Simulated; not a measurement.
# Stress against strain in In

```
CELL_PARAMETERS angstrom
1.66964 0.96397 8.20746
-1.66964 0.96397 8.20746
0.00000 -1.92793 8.20746
ATOMIC_POSITIONS crystal
In 0.00000 0.00000 0.00000
In 0.77801 0.77801 0.77801
In 0.22199 0.22199 0.22199
```

Atom numbers follow the list: In1, In2, In3.

The cell is the one relaxed in the Materials Project (mp-1184502), not relaxed further here; entries there can be hypothetical.

Spin–orbit coupling is left out, though it moves levels of the heavy atoms by tenths of an eV or more.

Theory: DFT, PBEsol, all-electron LAPW, scalar-relativistic.

Sampling and basis: a Γ-centred 14×14×14 k mesh, Fermi–Dirac smearing of 0.05 eV, basis error target 0.5 meV/atom, no spin polarisation.

The strain is applied along the Cartesian axes of the cell as listed (the other components stay zero). Fractional coordinates are held (clamped ions).

σ is the change of stress from the unstrained cell, whose pressure is -1.20 GPa (positive in compression); in σ tension is positive, so slopes are stress–strain coefficients at that pressure. In a metal the k mesh adds noise.

Only quantities that a quadratic follows smoothly over the whole series are listed; rougher ones are left out.

```
εxx = εyy  σzz (GPa)  σxx (GPa)
  -0.0300      -2.55      -2.75
  -0.0200      -1.69      -1.68
  -0.0100      -0.85      -0.76
   0.0000       0.00       0.00
   0.0100       0.70       0.70
   0.0300       1.71       1.92
```

**Question.** Fit the series and read off the stiffness at zero strain.

**Answer.** Least-squares fits y = p0 + p1 x + p2 x² to the rows give σzz (GPa): p1 = 72.1, p2 = -450; σxx (GPa): p1 = 77, p2 = -470. So C13 + C23 = 72 GPa and C11 + C12 = 77 GPa, for these axes.

**Question.** One run, at εxx = εyy = 0.0200, is withheld. Predict its row.

**Answer.** The fits give 1.23, 1.37; the run gave 1.22, 1.36.

Timing: 7 timed runs behind this (inputs of 3 atoms) took 78 s to 2.4 min of wall time each (median 1.7 min), on one thread of various Arm Neoverse and Intel Xeon processors. Launch command: `dft run input.yaml --threads 1 --pin off --max-ram 6144MiB --backend cpu --events-out ev --progress --plain --runs-dir out`. The hosts were shared, so the times are rough. The program was a development build.
